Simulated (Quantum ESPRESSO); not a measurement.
Field gradients of KAs$_{4}$ClO$_{6}$ from a PBE PAW density (pw.x of a modified build of Quantum ESPRESSO, JTH datasets) with the all-electron reconstruction of Petrilli and co-workers. The input of pw.x:

```
&CONTROL
  calculation = 'scf'
  prefix = 'x'
  pseudo_dir = './pseudo'
  outdir = './out'
  tprnfor = .true.
/
&SYSTEM
  ibrav = 0
  nat = 12
  ntyp = 4
  ecutwfc = 50
  ecutrho = 200
  occupations = 'fixed'
  nbnd = 60
/
&ELECTRONS
  conv_thr = 1e-11
/
ATOMIC_SPECIES
K 39.098 K.GGA_PBE-JTH.UPF
As 74.922 As.GGA_PBE-JTH.UPF
Cl 35.450 Cl.GGA_PBE-JTH.UPF
O 15.999 O.GGA_PBE-JTH.UPF
CELL_PARAMETERS angstrom
    5.253280028928     0.000000000000     0.000000000000
   -2.626640014464     4.549473958245     0.000000000000
    0.000000000000     0.000000000000     8.945790000000
ATOMIC_POSITIONS crystal
K      0.000000000000     0.000000000000     0.500000000000
As     0.666666666667     0.333333333333     0.795550000000
As     0.333333333333     0.666666666667     0.204450000000
As     0.333333333333     0.666666666667     0.795550000000
As     0.666666666667     0.333333333333     0.204450000000
Cl     0.000000000000     0.000000000000     0.000000000000
O      0.000000000000     0.500000000000     0.685850000000
O      0.000000000000     0.500000000000     0.314150000000
O      0.500000000000     0.000000000000     0.685850000000
O      0.500000000000     0.000000000000     0.314150000000
O      0.500000000000     0.500000000000     0.685850000000
O      0.500000000000     0.500000000000     0.314150000000
K_POINTS automatic
5 5 3 0 0 0
```
The geometry is a computed Materials Project entry, not a measured one. It is KAs4ClO6 in P6/mmm; whether this form has been observed was not checked. Stability against distortions was not tested. Forces on the atoms reach 0.63 eV/Å at this level.

Vzz is the sum of three terms, each taken along its main axis: the smooth valence density, the ions (nucleus and frozen core) with the augmentation charges of all other spheres, and the all-electron minus smooth density in the atom's own sphere. The split hangs on the datasets.  Cores are frozen. Against all-electron runs on small test molecules, this scheme's |Vzz| missed by +10 % on K, −8 % on As, −3 to −9 % on Cl, −2 to +6 % on O.

```json
[
 {"site": "K (atom 1)", "smooth valence density": "0.050", "ions and other spheres": "-0.042", "own sphere": "(withheld)", "Vzz (a.u.)": "(withheld)"},
 {"site": "As (atoms 2, 3, 4, 5)", "smooth valence density": "0.040", "ions and other spheres": "-0.100", "own sphere": "(withheld)", "Vzz (a.u.)": "(withheld)"},
 {"site": "Cl (atom 6)", "smooth valence density": "-0.072", "ions and other spheres": "0.069", "own sphere": "(withheld)", "Vzz (a.u.)": "(withheld)"},
 {"site": "O (atoms 7, 8, 9, 10, 11, 12)", "smooth valence density": "-0.199", "ions and other spheres": "0.443", "own sphere": "(withheld)", "Vzz (a.u.)": "(withheld)"}
]
```

Question: What belongs in the gaps?

Answer: 
- K (atom 1), own sphere: 0.103
- K (atom 1), Vzz (a.u.): 0.111
- As (atoms 2, 3, 4, 5), own sphere: -2.252
- As (atoms 2, 3, 4, 5), Vzz (a.u.): -2.312
- Cl (atom 6), own sphere: -0.018
- Cl (atom 6), Vzz (a.u.): -0.021
- O (atoms 7, 8, 9, 10, 11, 12), own sphere: 0.764
- O (atoms 7, 8, 9, 10, 11, 12), Vzz (a.u.): 1.008
